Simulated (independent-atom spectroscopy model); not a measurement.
## Electron backscattering and penetration of Ba₄Li₂Cd₃P₆

Material: Ba₄Li₂Cd₃P₆, density 4.692 g/cm³ (from a DFT-relaxed cell). Monte Carlo simulation with 6000 electron tracks, free-atom Dirac elastic cross sections and the Joy-Luo stopping power; no straggling, secondaries or channelling.

Beam tilt 0° from the normal.

| beam (keV) | backscatter coefficient | mean exit energy / beam energy | depth holding 99 % of tracks (nm) | median deposition depth (nm) | radius holding 90 % of exits (nm) |
| --- | --- | --- | --- | --- | --- |
| 5 | 0.36 | 0.71 | 230 | 69 | 110 |
| 25 | 0.38 | 0.73 | 2900 | 870 | 1600 |
| 30 | 0.38 | 0.73 | 4000 | 1200 | 2200 |

Run: 2.4 s of CPU time on 1 thread of Intel(R) Xeon(R) Processor @ 2.60GHz (shared host), peak memory 0.87 GiB.
